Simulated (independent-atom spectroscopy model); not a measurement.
X-ray reflectivity of Au / MgO

Calculated: specular X-ray reflectivity by Parratt recursion with Névot-Croce roughness and Henke factors; no beam divergence or background; θ is the grazing angle of incidence, not 2θ. Photon energy 10000 eV; layers from the top.

```
layer  density (g/cm³)  thickness (nm)  roughness of its top (nm)
   Au            16.98              16                       0.86
  MgO             3.58       substrate                       0.82
```

| θ (°) | log₁₀ R |
| --- | --- |
| 0.1 | -0.02 |
| 0.15 | -0.03 |
| 0.2 | -0.04 |
| 0.25 | -0.05 |
| 0.3 | -0.07 |
| 0.35 | -0.11 |
| 0.4 | -0.22 |
| 0.45 | -0.83 |
| 0.5 | -1.14 |
| 0.55 | -1.28 |
| 0.6 | -2.41 |
| 0.65 | -1.97 |
| 0.7 | -1.93 |
| 0.75 | -2.58 |
| 0.8 | -3.31 |
| 0.85 | -2.65 |
| 0.9 | -2.77 |
| 0.95 | -3.52 |
| 1 | -4.04 |
| 1.05 | -3.41 |
| 1.1 | -3.52 |
| 1.15 | -4.22 |
| 1.2 | -5.05 |
| 1.25 | -4.23 |
| 1.3 | -4.26 |
| 1.35 | -4.84 |
| 1.4 | -6.43 |
| 1.45 | -5.13 |
| 1.5 | -5.05 |
| 1.55 | -5.48 |
| 1.6 | -7.06 |
| 1.65 | -6.17 |
| 1.7 | -5.91 |
| 1.75 | -6.21 |
| 1.8 | -7.22 |
| 1.85 | -7.44 |
| 1.9 | -6.88 |
| 1.95 | -7.03 |
| 2 | -7.72 |

The reflectivity stays below one half from 0.45° on. Away from its ends the grid shows 7 minima deeper than 0.02 in log₁₀ R, and log₁₀ R is -7.7 at 2°.
